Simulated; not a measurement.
An input:

Input:
```yaml
crystal:
  lattice:
    - [-2.0362482286, -0.9058163024, -7.0669004077]
    - [-1.0637686387, -7.0838753243, 0.0]
    - [-4.5229801195, 0.0, 0.0]
  atoms:
    - { symbol: P, position: [0.0368308386, 0.8614441901, 0.3972622162] }
    - { symbol: P, position: [0.9631691614, 0.1385558099, 0.6027377838] }
    - { symbol: I, position: [0.3363441333, 0.7726406162, 0.5588970416] }
    - { symbol: I, position: [0.6636558667, 0.2273593838, 0.4411029584] }
    - { symbol: I, position: [0.8057580745, 0.6944882974, 0.8150795698] }
    - { symbol: I, position: [0.1942419255, 0.3055117026, 0.1849204302] }
kpoints:
  mp_grid: { grid: [4, 4, 7] }
hamiltonian:
  xc: r2scan
  dispersion: d4
  pseudopotentials: { kind: paw }
scf:
  occupations: { method: gaussian, width: 0.01 }
relax:
  f_tol: 0.01
  max_steps: 60
  cell: { stress_tol: 0.004 }
output: { eigenvalues: true }
```

Question: How many symmetry operations and irreducible k-points will the run report?

Answer: 2 operations, 58 of 112 k-points.

Question: With a cutoff of 500 eV, how many plane waves at Γ?

Answer: 5765.

It took very roughly 8 core-minutes on shared server cores.

Space group P-1. The workflow started from an entry of the Crystallography Open Database (COD, 120 K). Its standing as an ambient phase is unchecked. The r²SCAN+D4 relaxation kept the symmetry of its start; whether a distortion lowers the energy is not shown. Scalar-relativistic: spin–orbit coupling is off unless named, which matters more the heavier the elements.

Potentials: the later of the program's two PAW sets.

The program is a plane-wave DFT code.
